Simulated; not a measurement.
ZnS (NiAs type, P6_3/mmc) at seven volumes, r²SCAN in a plane-wave PAW code, shape and atoms relaxed at each. One row is withheld.

| V (Å³/atom) | P (GPa) | gap on the k-mesh (eV) |
|---|---|---|
| 14.927 | 11.32 | 0.72 |
| 15.419 | 6.92 | 0.77 |
| 15.912 | 3.18 | 0.80 |
| 16.404 | 0.00 | 0.82 |
| 16.896 | ? | ? |
| 17.388 | -4.99 | 0.86 |
| 17.880 | -6.94 | 0.86 |

Q: Fit the shown pressures and predict the withheld one.

A: P = (3/2)B₀(x^(7/2) − x^(5/2))[1 + (3/4)(B′ − 4)(x − 1)] with x = (V₀/V)^(2/3). Least squares on the six rows gives V₀ = 16.405 Å³/atom, B₀ = 97.4 GPa, B′ = 4.40. At V = 16.896, x = 0.9805 and P = -2.69 GPa. The run itself gave -2.70 GPa.

Q: Do the same for the gap.

A: A parabola in y = ln(V/V₀) gives E_g = 0.83 + (0.7)y + (-4)y² eV; at y = 0.0295 that is 0.84 eV. The run gave 0.84 eV.

The start of the workflow was typed in or built on a structure type; neither database checked (COD, Materials Project) lists it. It is not the phase usual at ambient conditions (space group No. 186, 216). Symmetry was held in the r²SCAN relaxation; its stability against distortions is not shown here.

Potentials: the later of the program's two PAW sets.
